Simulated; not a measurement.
Input:

Input:
```yaml
crystal:
  lattice:
    - [0.0, 1.9351424714, 1.9351424714]
    - [1.9351424714, 0.0, 1.9351424714]
    - [1.9351424714, 1.9351424714, 0.0]
  atoms:
    - { symbol: Ir, position: [0.0, 0.0, 0.0] }
kpoints:
  mp_grid: { grid: [18, 18, 18] }
  band_path:
    path:
      - [[0.0, 0.0, 0.0], [0.5, 0.0, 0.5], [0.625, 0.25, 0.625]]  # Γ-X-U
      - [[0.375, 0.375, 0.75], [0.0, 0.0, 0.0], [0.5, 0.5, 0.5], [0.5, 0.25, 0.75], [0.5, 0.0, 0.5]]  # K-Γ-L-W-X
    npoints: 18
basis: { xc_grid: 2 }
hamiltonian:
  xc: pbe
  pseudopotentials: { paw: { folder: ./paw }, kind: paw }
scf:
  n_extra_bands: 8
  convergence: { dr2_threshold: 0.0000000001 }
  occupations: { method: gaussian, width: 0.1 }
checkpoint: { write: metal.run }
output:
  forces: true
  stress: true
  eigenvalues: true
  cutoff_correction: 700 eV
  dos:
    e_range: [-15.0, 12.0]
    de: 0.05
    nscf_kmesh: { grid: [28, 28, 28] }
    projected: { site_lists: { cell: [Ir] } }
```

Output (shortened):

```
Pseudopotential: Ir, paw, valence charge 17
Functional definition: PBE
Crystal: 1 atoms, lattice volume = 14.493 Å³
Basis set: ecut = 420 eV, 283 PW (Γ), exchange–correlation on 40×40×40 points (8 copies of the dense FFT grid, shifted against one another)
Bands: 17, of which v1, the nominal top of the filled ones, is band 9 counted from 1 (8 counted from 0)
Symmetry: 48 space group operations
Space group: Fm-3m (ITA 225), of the structure as read, at distance tolerance 2.4e-5 Å
k-points: 195 of 5832
SCF iter   1: F=—  HF=-11936.915025 eV  |F-HF|=—  |Δ(HF+E_count)|=         —  Δρ=4.78e-2  dr2=2.39e-1  ethr=3.10e-3  ⟨swp⟩=5.0  Hψ=16251  notcnv=0  defer=20
preconditioner: auto → none
SCF iter   2: F=—  HF=-11936.838523 eV  |F-HF|=—  |Δ(HF+E_count)|=   7.65e-2  Δρ=1.61e-2  dr2=7.98e-3  ethr=1.40e-3  ⟨swp⟩=2.4  Hψ=6193  notcnv=0  defer=600
SCF iter   3: F=—  HF=-11936.837450 eV  |F-HF|=—  |Δ(HF+E_count)|=   1.07e-3  Δρ=7.36e-3  dr2=1.78e-3  ethr=4.70e-5  ⟨swp⟩=1.0  Hψ=2715  notcnv=0  defer=600
SCF iter   4: F=—  HF=-11936.837259 eV  |F-HF|=—  |Δ(HF+E_count)|=   1.91e-4  Δρ=2.04e-4  dr2=2.12e-6  ethr=1.05e-5  ⟨swp⟩=1.0  Hψ=2715  notcnv=0  defer=600
SCF iter   5: F=—  HF=-11936.837262 eV  |F-HF|=—  |Δ(HF+E_count)|=   2.56e-6  Δρ=3.87e-5  dr2=1.12e-7  ethr=1.25e-8  ⟨swp⟩=2.0  Hψ=4371  notcnv=0  defer=600
SCF iter   6: F=—  HF=-11936.837262 eV  |F-HF|=—  |Δ(HF+E_count)|=   2.76e-8  Δρ=2.29e-6  dr2=2.67e-10  ethr=6.59e-10  ⟨swp⟩=2.5  Hψ=4405  notcnv=0  defer=600
SCF iter   7: F=-11936.837262 eV  HF=-11936.837262 eV  |F-HF|=0.00e0  |Δ(HF+E_count)|=  5.64e-11  Δρ=3.22e-7  dr2=7.27e-12  ethr=1.00e-12  ⟨swp⟩=8.0  Hψ=13290  notcnv=0
SCF 1 converged in 7 iterations: F = -11936.837262 eV  dr2 = 7.27e-12
NSCF: frozen V_eff on 110 k-points
NSCF: frozen V_eff on 624 k-points
SCF converged after 7 iterations
Free energy (F): -11936.837262 eV
Harris-Foulkes:  -11936.837262 eV  (|F-HF|=0.00e0)
Internal energy: -11936.831960 eV  (E = F + TS)
E sigma→0 (E₀):  -11936.834611 eV
Entropy (-TS):   -0.005303 eV (-5.303 meV/atom)
Estimated correction to a cutoff of 700 eV: -0.001722 eV
Fermi energy:    25.063203 eV
--- Per-component energies (eV) ---
  E_band       = -94.230627
  E_kinetic    = 539.456190
  E_local      = -1125.294664  (includes V_loc(G=0)·N_el)
  E_nonlocal   = 189.741633
  E_hartree    = 419.430184
  E_xc         = -230.175993
  E_vxc        = -256.608706  (∫ρ·V_xc dr)
  E_paw        = -9265.068800  (= ΣΔE_a)
  E_vpaw       = -280.385719  (= ΣTr[D̂ρ^β])
  E_aug_tail   = 0.000360  (compensation charges beyond the density's cutoff)
  E_ewald      = -2464.920870
  E_smearing   = -0.005303  (= −TS)
  E_closure    = 0.000000  (closes the sum)
  Σ components = -11936.837262   (vs F -11936.837262, Δ=0.00e0)
  [band-id]    e_kinetic+e_local+e_nonlocal+2·e_hartree+e_vxc+e_vpaw+e_augmentation_tail = -94.230538   (vs E_band -94.230627, Δ=8.93e-5)
--- Forces (eV/Å), atoms counted from 1 ---
  atom   1  Ir     0.00000000     0.00000000     0.00000000
  max |Σ_I F_I| component: 0.0 eV/Å
--- Stress (GPa, compression-positive) ---
       -0.000092       0.000000       0.000000
        0.000000      -0.000092       0.000000
        0.000000       0.000000      -0.000092
  P = ⅓ Tr σ = -0.0001 GPa (-0.001 kbar)
--- Band table (eV; the first three rows and the last of 195) ---
  k-point 0: bands = ["-67.8352", "-24.2788", "-24.2788", "-24.2788", "14.1527", "21.2804", "21.2804", "21.2804", "23.8739", "23.8739", "38.7060", "44.0781", "44.0781", "44.0781", "49.4485", "58.2124", "58.2124"]
  k-point 1: bands = ["-67.8334", "-24.3014", "-24.2819", "-24.2819", "14.2875", "21.2086", "21.3383", "21.3383", "23.8362", "23.8362", "38.9371", "43.4309", "44.3000", "44.3000", "50.2322", "56.5648", "57.4288"]
  k-point 2: bands = ["-67.8283", "-24.3664", "-24.2909", "-24.2909", "14.6785", "21.0244", "21.4900", "21.4900", "23.7542", "23.7542", "39.5729", "42.1060", "44.9473", "44.9473", "51.5832", "54.4084", "55.6071"]
  k-point 194: bands = ["-67.7571", "-24.7939", "-24.7219", "-24.5548", "18.9096", "19.8297", "20.8503", "23.3933", "26.4608", "32.9849", "33.2061", "34.4914", "38.0415", "49.2175", "49.9460", "52.0977", "57.7823"]
```

Cost: about 12 core-seconds (a rough figure) on shared cores.

The cell was relaxed with PBE under the symmetry of its start. No spin polarisation was allowed. Scalar-relativistic: spin–orbit coupling is off unless named, which matters more the heavier the elements.

Potentials: the earlier of the program's two PAW sets.

The program is a plane-wave DFT code.
